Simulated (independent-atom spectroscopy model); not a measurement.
X-ray reflectivity of In / Pd / InP

Model calculation of the specular X-ray reflectivity by Parratt recursion with Névot-Croce roughness and Henke factors; no beam divergence or background; θ is the grazing angle of incidence, not 2θ. Photon energy 8047.8 eV; layers from the top.

```
layer  density (g/cm³)  thickness (nm)  roughness of its top (nm)
   In             7.05              12                       0.33
   Pd            10.35            6.18                       0.66
  InP             4.81       substrate                       0.44
```

| θ (°) | log₁₀ R |
| --- | --- |
| 0.1 | -0.03 |
| 0.15 | -0.04 |
| 0.2 | -0.06 |
| 0.25 | -0.08 |
| 0.3 | -0.13 |
| 0.35 | -0.24 |
| 0.4 | -0.71 |
| 0.45 | -1.65 |
| 0.5 | -0.90 |
| 0.55 | -1.12 |
| 0.6 | -1.97 |
| 0.65 | -2.71 |
| 0.7 | -1.96 |
| 0.75 | -2.06 |
| 0.8 | -2.61 |
| 0.85 | -2.81 |
| 0.9 | -2.52 |
| 0.95 | -2.64 |
| 1 | -3.36 |
| 1.05 | -3.75 |
| 1.1 | -2.88 |
| 1.15 | -2.73 |
| 1.2 | -2.95 |
| 1.25 | -3.66 |
| 1.3 | -4.39 |
| 1.35 | -3.49 |
| 1.4 | -3.38 |
| 1.45 | -3.69 |
| 1.5 | -4.26 |
| 1.55 | -3.93 |
| 1.6 | -3.68 |
| 1.65 | -3.81 |
| 1.7 | -4.42 |
| 1.75 | -4.94 |
| 1.8 | -4.10 |
| 1.85 | -3.91 |
| 1.9 | -4.07 |
| 1.95 | -4.65 |
| 2 | -5.18 |
| 2.05 | -4.52 |
| 2.1 | -4.37 |
| 2.15 | -4.59 |
| 2.2 | -5.15 |
| 2.25 | -5.03 |
| 2.3 | -4.68 |
| 2.35 | -4.68 |
| 2.4 | -5.03 |
| 2.45 | -5.70 |
| 2.5 | -5.25 |
| 2.55 | -4.94 |

The reflectivity stays below one half from 0.4° on. Away from its ends the grid shows 10 minima deeper than 0.02 in log₁₀ R, and log₁₀ R is -4.9 at 2.55°.
